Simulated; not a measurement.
A run. Input:

Input:
```yaml
crystal:
  lattice:
    - [5.9063315886, 0.0, 0.0]
    - [0.0, 7.0229834342, 0.0]
    - [0.0, 0.0, 4.8308184968]
  atoms:
    - { symbol: Tl, position: [0.6295738725, 0.75, 0.9600200705] }
    - { symbol: Tl, position: [0.3704261275, 0.25, 0.0399799295] }
    - { symbol: Tl, position: [0.8704261275, 0.25, 0.4600200705] }
    - { symbol: Tl, position: [0.1295738725, 0.75, 0.5399799295] }
    - { symbol: F, position: [0.1627000042, 0.4325059232, 0.3403592475] }
    - { symbol: F, position: [0.8372999958, 0.5674940768, 0.6596407525] }
    - { symbol: F, position: [0.3372999958, 0.5674940768, 0.8403592475] }
    - { symbol: F, position: [0.6627000042, 0.4325059232, 0.1596407525] }
    - { symbol: F, position: [0.6627000042, 0.0674940768, 0.1596407525] }
    - { symbol: F, position: [0.3372999958, 0.9325059232, 0.8403592475] }
    - { symbol: F, position: [0.8372999958, 0.9325059232, 0.6596407525] }
    - { symbol: F, position: [0.1627000042, 0.0674940768, 0.3403592475] }
    - { symbol: F, position: [0.5361141901, 0.25, 0.6320256537] }
    - { symbol: F, position: [0.4638858099, 0.75, 0.3679743463] }
    - { symbol: F, position: [0.9638858099, 0.75, 0.1320256537] }
    - { symbol: F, position: [0.0361141901, 0.25, 0.8679743463] }
kpoints:
  mp_grid: { grid: [5, 4, 6] }
  band_path:
    path:
      - [[0.0, 0.0, 0.0], [0.5, 0.0, 0.0], [0.5, 0.5, 0.0], [0.0, 0.5, 0.0], [0.0, 0.0, 0.0], [0.0, 0.0, 0.5], [0.5, 0.0, 0.5], [0.5, 0.5, 0.5], [0.0, 0.5, 0.5], [0.0, 0.0, 0.5]]  # Γ-X-S-Y-Γ-Z-U-R-T-Z
      - [[0.5, 0.0, 0.0], [0.5, 0.0, 0.5]]  # X-U
      - [[0.0, 0.5, 0.0], [0.0, 0.5, 0.5]]  # Y-T
      - [[0.5, 0.5, 0.0], [0.5, 0.5, 0.5]]  # S-R
      - [VBM, CBM]
    npoints: 5
hamiltonian:
  xc: r2scan
  pseudopotentials: { kind: paw }
scf:
  n_extra_bands: 32
  convergence: { dr2_threshold: 0.0000000001 }
  occupations: { method: fixed }
checkpoint: { write: static.run }
output:
  forces: true
  stress: true
  eigenvalues: true
  cutoff_correction: 700 eV
  dos:
    e_range: [-15.0, 12.0]
    de: 0.05
    nscf_kmesh: { grid: [7, 6, 9] }
    projected: { site_lists: { cell: [F, Tl] } }
```

Output (shortened):

```
Pseudopotential: Tl, paw, valence charge 13
Pseudopotential: F, paw, valence charge 7
Functional definition: r2SCAN
Crystal: 16 atoms, lattice volume = 200.383 Å³
Basis set: ecut = 500 eV, 5077 PW (Γ), exchange–correlation on 180×216×144 points (64 copies of the dense FFT grid, shifted against one another)
Bands: 100, of which v1, the nominal top of the filled ones, is band 68 counted from 1 (67 counted from 0)
Symmetry: 8 space group operations
Space group: Pnma (ITA 62), of the structure as read, at distance tolerance 5.9e-5 Å
k-points: 36 of 120
SCF iter   1: F=—  HF=-55548.587631 eV  |F-HF|=—  |Δ(HF+E_count)|=         —  Δρ=1.52e-2  dr2=3.51e-1  dr2_τ=5.18e-1  ethr=1.77e-3  ⟨swp⟩=5.0  Hψ=11836  notcnv=0  defer=1077
preconditioner: auto → Resta (q_TF=auto, 2.558 Å⁻¹)
SCF iter   2: F=—  HF=-55548.713345 eV  |F-HF|=—  |Δ(HF+E_count)|=   1.26e-1  Δρ=7.68e-3  dr2=5.85e-2  dr2_τ=6.65e-3  ethr=2.58e-4  ⟨swp⟩=2.7  Hψ=6256  notcnv=0  defer=1073
SCF iter   3: F=—  HF=-55548.709288 eV  |F-HF|=—  |Δ(HF+E_count)|=   4.06e-3  Δρ=2.25e-3  dr2=9.26e-3  dr2_τ=8.63e-4  ethr=4.30e-5  ⟨swp⟩=2.0  Hψ=2664  notcnv=0  defer=1080
SCF iter   4: F=—  HF=-55548.707378 eV  |F-HF|=—  |Δ(HF+E_count)|=   1.91e-3  Δρ=4.58e-4  dr2=2.51e-4  dr2_τ=5.12e-5  ethr=6.81e-6  ⟨swp⟩=2.0  Hψ=3944  notcnv=0  defer=1080
SCF iter   5: F=—  HF=-55548.707485 eV  |F-HF|=—  |Δ(HF+E_count)|=   1.06e-4  Δρ=1.74e-4  dr2=4.61e-5  dr2_τ=5.43e-6  ethr=1.85e-7  ⟨swp⟩=2.6  Hψ=5009  notcnv=0  defer=1080
SCF iter   6: F=—  HF=-55548.707486 eV  |F-HF|=—  |Δ(HF+E_count)|=   1.80e-6  Δρ=8.48e-5  dr2=1.06e-5  dr2_τ=1.10e-6  ethr=3.39e-8  ⟨swp⟩=2.0  Hψ=4884  notcnv=0  defer=1008
SCF iter   7: F=—  HF=-55548.707629 eV  |F-HF|=—  |Δ(HF+E_count)|=   1.42e-4  Δρ=1.33e-5  dr2=3.15e-7  dr2_τ=5.51e-8  ethr=7.79e-9  ⟨swp⟩=2.0  Hψ=4586  notcnv=0  defer=1008
SCF iter   8: F=—  HF=-55548.707629 eV  |F-HF|=—  |Δ(HF+E_count)|=   3.74e-7  Δρ=3.49e-6  dr2=2.61e-8  dr2_τ=1.72e-9  ethr=2.32e-10  ⟨swp⟩=2.0  Hψ=4305  notcnv=0  defer=1008
SCF iter  10: F=-55548.707629 eV  HF=-55548.707629 eV  |F-HF|=2.18e-11  |Δ(HF+E_count)|=  2.62e-10  Δρ=1.05e-7  dr2=1.87e-11  dr2_τ=1.67e-12  ethr=1.00e-12  ⟨swp⟩=14.5  Hψ=22849  notcnv=0
SCF 1 converged in 10 iterations: F = -55548.707629 eV  dr2 = 1.87e-11
NSCF: frozen V_eff on 64 k-points
NSCF: frozen V_eff on 64 k-points
NSCF: frozen V_eff on 64 k-points
NSCF: frozen V_eff on 64 k-points
NSCF: frozen V_eff on 26 k-points
NSCF: frozen V_eff on 7 k-points
NSCF: frozen V_eff on 24 k-points
NSCF: frozen V_eff on 14 k-points
NSCF: frozen V_eff on 24 k-points
NSCF: frozen V_eff on 12 k-points
NSCF: frozen V_eff on 17 k-points
NSCF: frozen V_eff on 70 k-points
NSCF: frozen V_eff on 80 k-points
SCF converged after 10 iterations
Free energy (F): -55548.707629 eV
Harris-Foulkes:  -55548.707629 eV  (|F-HF|=2.18e-11)
Internal energy: -55548.707629 eV  (E = F + TS)
E sigma→0 (E₀):  -55548.707629 eV
Estimated correction to a cutoff of 700 eV: -0.086589 eV
Fermi energy:    3.975328 eV
--- Per-component energies (eV) ---
  E_band       = -410.513395
  E_kinetic    = 3870.922616
  E_local      = -9733.892065  (includes V_loc(G=0)·N_el)
  E_nonlocal   = 2158.591271
  E_hartree    = 3588.438602
  E_xc         = -1791.271856
  E_vxc        = -1971.640572  (∫ρ·V_xc dr)
  E_paw        = -43272.283968  (= ΣΔE_a)
  E_vpaw       = -2055.302392  (= ΣTr[D̂ρ^β])
  E_aug_tail   = 0.012227  (compensation charges beyond the density's cutoff)
  E_vtau       = 143.918592  (kinetic-family band-sum trace: ∫τ·v_τ [+ j·A + Jᵃ·Aᵃ] dr)
  E_ewald      = -10373.006801
  E_core_change = 3.782346  (= ΣΔE_core)
  E_smearing   =  0.000000  (= −TS)
  E_closure    = 0.000000  (closes the sum)
  Σ components = -55548.707629   (vs F -55548.707629, Δ=0.00e0)
  [band-id]    e_kinetic+e_local+e_nonlocal+2·e_hartree+e_vxc+e_vpaw+e_augmentation_tail+e_vtau = -410.513120   (vs E_band -410.513395, Δ=2.75e-4)
--- Forces (eV/Å), atoms counted from 1 ---
  atom   1  Tl    -0.00051004     0.00000000    -0.00077222
  atom   2  Tl     0.00051004     0.00000000     0.00077222
  atom   3  Tl     0.00051004     0.00000000    -0.00077222
  atom   4  Tl    -0.00051004     0.00000000     0.00077222
  atom   5  F     -0.00016769     0.00023590     0.00027913
  atom   6  F      0.00016769    -0.00023590    -0.00027913
  atom   7  F      0.00016769    -0.00023590     0.00027913
  atom   8  F     -0.00016769     0.00023590    -0.00027913
  atom   9  F     -0.00016769    -0.00023590    -0.00027913
  atom  10  F      0.00016769     0.00023590     0.00027913
  atom  11  F      0.00016769     0.00023590    -0.00027913
  atom  12  F     -0.00016769    -0.00023590     0.00027913
  atom  13  F     -0.00094131     0.00000000     0.00013980
  atom  14  F      0.00094131     0.00000000    -0.00013980
  atom  15  F      0.00094131     0.00000000     0.00013980
  atom  16  F     -0.00094131     0.00000000    -0.00013980
  max |Σ_I F_I| component: 2.17e-19 eV/Å
--- Stress (GPa, compression-positive) ---
        0.010763       0.000000       0.000000
        0.000000      -0.005305       0.000000
        0.000000       0.000000      -0.006742
  P = ⅓ Tr σ = -0.0004 GPa (-0.004 kbar)
--- Band table (eV; the first three rows and the last of 36) ---
  k-point 0: bands = ["-18.0188", "-17.4267", "-17.4112", "-17.4103", "-17.4035", "-17.1662", "-17.1642", "-17.1574", "-17.1546", "-17.1507", "-17.0312", "-17.0015", "-4.7770", "-4.7699", "-4.6669", "-4.6051", "-4.5728", "-4.5112", "-4.4137", "-4.4062", …
  k-point 1: bands = ["-17.9745", "-17.4469", "-17.4057", "-17.3935", "-17.3825", "-17.2227", "-17.1689", "-17.1687", "-17.1549", "-17.1215", "-17.0396", "-17.0188", "-4.7908", "-4.7757", "-4.6251", "-4.5848", "-4.5815", "-4.5366", "-4.3998", "-4.3935", …
  k-point 2: bands = ["-17.8520", "-17.5251", "-17.3930", "-17.3706", "-17.3474", "-17.2499", "-17.2180", "-17.1778", "-17.1298", "-17.1132", "-17.0630", "-17.0628", "-4.8156", "-4.7814", "-4.5961", "-4.5766", "-4.5602", "-4.5561", "-4.4155", "-4.4031", …
  k-point 35: bands = ["-17.5372", "-17.5372", "-17.4897", "-17.4897", "-17.3322", "-17.3322", "-17.2837", "-17.2837", "-17.0584", "-17.0584", "-17.0550", "-17.0550", "-4.5904", "-4.5904", "-4.5235", "-4.5235", "-4.4729", "-4.4729", "-4.4087", "-4.4087", …
```

Cost: roughly 12 core-minutes on shared cores.

The workflow started from a Materials Project entry (that database holds measured and hypothetical structures alike); the Crystallography Open Database files this formula in space group No. 62, but the cells were not matched. Its standing as an ambient phase is unchecked. The r²SCAN relaxation kept the symmetry of its start; whether a distortion lowers the energy is not shown. Spin–orbit coupling is left out wherever it is not named.

Potentials: the later of the program's two PAW sets.

The program is a plane-wave DFT code.
